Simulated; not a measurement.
In DFT-LDA with PAW potentials, ZrCl$_{4}$ in the monoclinic phase (P2/c; Zr on 2e, Cl on 4g, Cl on 4g) relaxes to a = 6.144 Å, b = 7.146 Å, c = 6.075 Å, β = 109.2°. Cl on 4g has 2 nearest neighbours from 2.47 Å (bent). Its formation energy from the elements is -1774 meV/atom, with no fitted shifts.

It is gapped at this level: 3.34 eV (indirect). The electron mass is 1.4, 3.2, 5.1 mₑ (principal values). The hole mass is 0.93, 1.0, 7.7 mₑ (principal values).

An equation-of-state fit gives a bulk modulus of 14.4 GPa.

The first step of the workflow began from a Materials Project structure, measured or hypothetical; the Crystallography Open Database files this formula in space group No. 13, but the cells were not matched. Its standing as an ambient phase is unchecked. The LDA relaxation kept the symmetry of its start; its stability against distortions is not shown here. No spin polarisation was allowed. A crystal of weakly bound chains computed without a dispersion correction: the cell and the soft elastic constants depend strongly on that. The references are the lowest solids computed at this level, not always the standard phases (solids in place of the gases). Scalar-relativistic: spin–orbit coupling is off unless named, which matters more the heavier the elements.

Potentials: the later of the program's two PAW sets.
